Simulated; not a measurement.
AgI:
```xyz
2
Lattice="0.0000 2.9927 2.9927 2.9927 0.0000 2.9927 2.9927 2.9927 0.0000" Properties=species:S:1:pos:R:3 pbc="T T T"
Ag     0.0000     0.0000     0.0000
I      2.9927     2.9927     2.9927
```

Relaxed with PBEsol.

Q: Decompose the optical modes at the zone centre into irreducible representations, and say which are infrared and Raman allowed.

A: Point group m-3m: Γ_opt = T1u. Infrared: T1u. Raman: none.

Q: Assign frequencies (DFPT, PBEsol (plane waves, PAW); without the LO–TO term).

A: T1u 67 cm⁻¹.

Space group Fm-3m (rock salt). This is a known high-pressure phase of the composition, computed here at zero pressure and temperature. Symmetry was held in the PBEsol relaxation; phonons on a q-mesh show weakly imaginary modes. The run is not spin-polarised. Scalar-relativistic: spin–orbit coupling is off unless named, which matters more the heavier the elements.

Potentials: the earlier of the program's two PAW sets. The files were generated under PBE; for other functionals the program regenerates the frozen cores, and for LDA and PBEsol the local potential too.
